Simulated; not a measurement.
**KOF6, settings compared**

Run with:

```bash
dft run input.yaml --threads 1 --pin off --max-ram 2560MiB --backend cpu --events-out ev --progress --plain --runs-dir out
```

input.yaml:

```yaml
crystal:
  lattice:
    - [0.0, 3.886342, 3.886342]
    - [3.886342, 0.0, 3.886342]
    - [3.886342, 3.886342, 0.0]
  atoms:
    - { symbol: K, position: [0.5, 0.5, 0.5] }
    - { symbol: F, position: [0.7971, 0.2029, 0.2029] }
    - { symbol: F, position: [0.2029, 0.7971, 0.2029] }
    - { symbol: F, position: [0.2029, 0.7971, 0.7971] }
    - { symbol: F, position: [0.7971, 0.2029, 0.7971] }
    - { symbol: F, position: [0.2029, 0.2029, 0.7971] }
    - { symbol: F, position: [0.7971, 0.7971, 0.2029] }
    - { symbol: O, position: [0.0, 0.0, 0.0] }
  symmetry: { tolerance: 0.0003 }
kpoints:
  mp_grid: { grid: [4, 4, 4], shift: [0, 0, 0] }
magnetization:
  spin_polarized: false
scf:
  occupations: { method: fermi_dirac }
hamiltonian:
  pseudopotentials: { kind: paw }
  xc: pbe
basis:
  ecutwfc: 420
output:
  forces: true
  stress: true
  eigenvalues: true
  write_density: true
  write_potential: true
  elf: true
  volumetric_format: npy
```

Origin of the cell: a known structure type with other elements, at an estimated volume, so it need not be a known compound.

The smearing width isn't typed, so it takes its default of 0.1 eV.

Output of this run (shortened):

```
Pseudopotentials: kind: paw
Pseudopotential: K, paw, valence charge 9, recommended cutoff 420 eV (normal), K.paw
Pseudopotential: F, paw, valence charge 7, recommended cutoff 420 eV (normal), F.paw
Pseudopotential: O, paw, valence charge 6, recommended cutoff 420 eV (normal), O.paw
Functional definition: PBE
  exchange = pbe_x(kappa = kappa, mu = beta*pi^2/3)
  correlation = pbe_c(beta = beta)
Crystal: 8 atoms, lattice volume = 117.396 Å³
Basis set: ecut = 420 eV, 2277 PW (Γ), exchange–correlation on 80×80×80 points (8 copies of the dense FFT grid, shifted against one another)
Bands: 37, of which v1, the nominal top of the filled ones, is band 29 counted from 1 (28 counted from 0)
Symmetry: 48 space group operations
Space group: Fm-3m (ITA 225), of the structure as read, at distance tolerance 1.5e-3 Å
[… 7 lines left out …]
Initial density: superposition of atomic densities (neutral atoms: chi_scale 0, normalization atom), corrected by the library's trained network
Functional: x = pbe(κ = 0.804, μ = 0.219515), c = pbe(β = 0.066725)
SCF iter   1: F=—  HF=-6936.791097 eV  Δρ=2.00e-2  dr2=1.52e-1  defer=6
SCF iter   2: F=—  HF=-6936.762863 eV  Δρ=9.90e-3  dr2=2.67e-2  defer=25
SCF iter   3: F=—  HF=-6936.755815 eV  Δρ=2.61e-3  dr2=7.25e-3  defer=25
SCF iter   4: F=—  HF=-6936.754875 eV  Δρ=1.29e-3  dr2=1.34e-3  defer=25
SCF iter   5: F=—  HF=-6936.754798 eV  Δρ=6.66e-4  dr2=4.19e-4  defer=25
SCF iter   6: F=—  HF=-6936.754735 eV  Δρ=1.26e-4  dr2=1.47e-5  defer=25
SCF iter   7: F=—  HF=-6936.754701 eV  Δρ=2.11e-5  dr2=3.84e-7  defer=25
SCF iter   8: F=-6936.754701 eV  HF=-6936.754701 eV  Δρ=2.69e-6  dr2=7.62e-9
SCF 1 converged in 8 iterations: F = -6936.754701 eV  dr2 = 7.62e-9
SCF converged after 8 iterations
Free energy (F): -6936.754701 eV
Harris-Foulkes:  -6936.754701 eV  (|F-HF|=2.31e-9)
Internal energy: -6936.530116 eV  (E = F + TS)
E sigma→0 (E₀):  -6936.642408 eV
Entropy (-TS):   -0.224585 eV (-28.073 meV/atom)
Fermi energy:    -1.040071 eV
--- Per-component energies (eV) ---
  E_band       = -551.262637
  E_kinetic    = 1661.536128
  E_local      = -5958.731317  (includes V_loc(G=0)·N_el)
  E_nonlocal   = 503.382505
  E_hartree    = 2281.442829
  E_xc         = -684.666201
  E_vxc        = -868.936346  (∫ρ·V_xc dr)
  E_paw        = -2135.186625  (= ΣΔE_a)
  E_vpaw       = -451.410159  (= ΣTr[D̂ρ^β])
  E_aug_tail   = 0.014051  (compensation charges beyond the density's cutoff)
  E_ewald      = -2604.321486
  E_smearing   = -0.224585  (= −TS)
  Σ components = -6936.754701   (vs F -6936.754701, Δ=0.00e0)
--- Forces (eV/Å), atoms counted from 1 ---
  atom   1  K      0.000000     0.000000    -0.000000
  atom   2  F      2.608736     0.000000     0.000000
  atom   3  F     -0.000000     2.608736     0.000000
  atom   4  F     -2.608736    -0.000000    -0.000000
  atom   5  F      0.000000    -2.608736    -0.000000
  atom   6  F      0.000000     0.000000     2.608736
  atom   7  F      0.000000    -0.000000    -2.608736
  atom   8  O      0.000000    -0.000000    -0.000000
  max |Σ_I F_I| component: 1.33e-15 eV/Å
--- Stress (GPa, compression-positive) ---
       20.691275      -0.000000       0.000000
        0.000000      20.691275      -0.000000
        0.000000      -0.000000      20.691275
  P = ⅓ Tr σ = 20.6913 GPa (206.913 kbar)
```

The same input was run again with these changes:

1. `scf.occupations.method` fermi_dirac → tetrahedron; `scf.n_extra_bands` default → 16
2. `scf.eigensolver.kind` default → davidson; `basis.precision` default → f64
3. `scf.convergence.dr2_threshold` default → 1.0e-08
4. `basis.ecutwfc` misspelt as ECUTWFC; `scf.max_iter` default → 50

```tsv
run	end	SCF iterations	P (GPa)	max force component (eV/Å)	moment (μB)	ΔE(σ→0) (meV/atom)
base	converged	8	20.69	2.609	–	0
1	converged	8	18.92	2.342	–	3.12
2	converged	8	20.69	2.609	–	0.00
3	converged	9	20.69	2.609	–	0.00
4	input refused	0	–	–	–	–
```

Energies are compared only where functional, datasets, charge and starting cell are the same.

Caveats of the base run: no moments, though an odd count or open d shells may carry them; the k mesh is coarse if the cell is a metal.

Run 1: forces and stress under tetrahedra may miss the slope of the energy.

Time of the base run: 3.5 s of wall time on 1 CPU thread(s) of a shared host, from the program's own first density.
